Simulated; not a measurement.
CuSn4: competing structures

Theory: DFT PBE, scalar-relativistic, plane waves, PAW. All cells share a 420 eV cutoff and Γ-centred k meshes spaced at most about 0.3 Å⁻¹ (about 0.25 or finer for metals, 2π included). No spin polarisation.

Energies over the elements count from the elements' standard structures at the same level, with no fitted energy shifts. The references include grey tin.

All energies are static (0 K, no zero-point motion). Larger cells and other orderings weren't all tried, so the list isn't exhaustive.

Invented guesses were relaxed alike, and ends that match in structure were merged. ΔE counts from the first row. Coordination counts all near atoms (those within 1.25 times the shortest distance at each site; a plus sign parts nearer from farther groups; a slash parts the counts of unlike sites). The ends were matched against large subsets of the Crystallography Open Database and the Materials Project, so a missing match doesn't prove that a structure is unreported.

| # | reached from | type and space group | atoms | Å³/atom | coordination | ΔE (meV/atom) | gap on mesh (eV) | in databases |
| --- | --- | --- | --- | --- | --- | --- | --- | --- |
| 1 | Cu and Sn ordered on fcc sites | I4/m (No. 87) | 5 | 24.6 | Cu 8+2, Sn 2+8 | 0 | 0.00 | no match |
| 2 | Cu and Sn ordered on hcp sites | P6_3/mmc (No. 194) | 10 | 24.8 | Cu 6, Sn 3+3/12 | 21 | 0.00 | no match |
| 3 | random cell | Im-3m (No. 229) | 5 | 26.3 | Cu 8, Sn 2+6 | 40 | 0.00 | no match |
| 4 | Ni4N type (Pm-3m) | Pm-3m (No. 221) | 5 | 27.1 | Cu 6, Sn 2/12+8 | 136 | 0.00 | no match |
| 5 | random cell | P6/mmm (No. 191) | 5 | 36.0 | Cu 2+6, Sn 1+1/6 | 461 | 0.00 | no match |

The lowest: Space group I4/m (No. 87), tetragonal, a = 8.552 Å, c = 3.364 Å. Around Cu lie 8 Sn at 2.86 Å and 2 Cu at 3.36 Å; Sn has 2 Cu at 2.86 Å and 8 Sn at 3.26–3.36 Å. Its energy over the elements is +0.10 eV/atom. It can't be a ground state, since the elements alone are lower. An observed structure of this formula, if there is one, may be missing.

```
Cu Sn
1.0
    -4.27615    4.27615    1.68194
     4.27615   -4.27615    1.68194
     4.27615    4.27615   -1.68194
Cu Sn
1 4
Direct
  0.00000 0.00000 0.00000
  0.76569 0.54751 0.31320
  0.23431 0.45249 0.68680
  0.54751 0.23431 0.78182
  0.45249 0.76569 0.21818
```

The second: Space group P6_3/mmc (No. 194), hexagonal, a = 3.454 Å, c = 24.033 Å. Cu has 6 Sn at 2.76 Å and 6 Cu at 3.45 Å; Sn on its first site is surrounded by 3 Cu at 2.76 Å and 9 Sn at 3.41–3.45 Å; around Sn on its second site lie 12 Sn at 3.35–3.45 Å. Counting all near atoms, the first has Cu 8+2, Sn 2+8 and the second has Cu 6, Sn 3+3/12. Cells relaxed within their symmetry can be saddle points. Some types were kept out of the candidates beforehand, so the set may lack a known form.
